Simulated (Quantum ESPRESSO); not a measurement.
**SiO2: field gradients at the nuclei**

```yaml
crystal:
  lattice:
    - [0.00000, 4.71625, 7.36277]
    - [2.35958, 0.00000, 7.36277]
    - [2.35958, 4.71625, 0.00000]
  atoms:
    - { symbol: Si, position: [0.56323, 0.56323, 0.93677] }
    - { symbol: Si, position: [0.93677, 0.93677, 0.56323] }
    - { symbol: Si, position: [0.68677, 0.68677, 0.31323] }
    - { symbol: Si, position: [0.31323, 0.31323, 0.68677] }
    - { symbol: O, position: [0.62500, 0.12500, 0.62500] }
    - { symbol: O, position: [0.12500, 0.62500, 0.62500] }
    - { symbol: O, position: [0.62500, 0.62500, 0.12500] }
    - { symbol: O, position: [0.62500, 0.62500, 0.62500] }
    - { symbol: O, position: [0.18656, 0.81344, 0.18656] }
    - { symbol: O, position: [0.81344, 0.18656, 0.81344] }
    - { symbol: O, position: [0.06344, 0.43656, 0.06344] }
    - { symbol: O, position: [0.43656, 0.06344, 0.43656] }
```
The cell comes from the Materials Project (a computed structure). It is SiO2 in Fddd; whether this form has been observed was not checked. Stability against distortions was not tested. Forces on the atoms reach 0.21 eV/Å at this level.

Principal values are ordered |Vxx| ≤ |Vyy| ≤ |Vzz|, η = (Vxx − Vyy)/Vzz, and C_Q = eQVzz/h is given by its size. Cores are frozen. Against all-electron runs on small test molecules, this scheme's |Vzz| missed by −6 % on Si, −2 to +6 % on O.

Quadrupole moments taken as inputs (sizes, barn, from the tables of PySCF and pymatgen): ¹⁷O 0.0256.

Problem. What do the calculations give at each independent site (field gradients by a PBE PAW density (pw.x of a modified build of Quantum ESPRESSO, JTH datasets) with the all-electron reconstruction of Petrilli and co-workers, 22.5 Ha, k-mesh 6×6×6 through Γ)?

Solution. 
```json
[
 {"site": "Si (atoms 1, 2, 3, 4)", "site symmetry": "2", "Vzz (10²¹ V/m²)": "0.79", "η_Q": "0.72", "∣C_Q∣ (MHz)": "–"},
 {"site": "O1 (atoms 5, 6, 7, 8)", "site symmetry": "-1", "Vzz (10²¹ V/m²)": "9.91", "η_Q": "0.05", "∣C_Q∣ (MHz)": "6.14 (¹⁷O)"},
 {"site": "O2 (atoms 9, 10, 11, 12)", "site symmetry": "2", "Vzz (10²¹ V/m²)": "8.63", "η_Q": "0.30", "∣C_Q∣ (MHz)": "5.34 (¹⁷O)"}
]
```
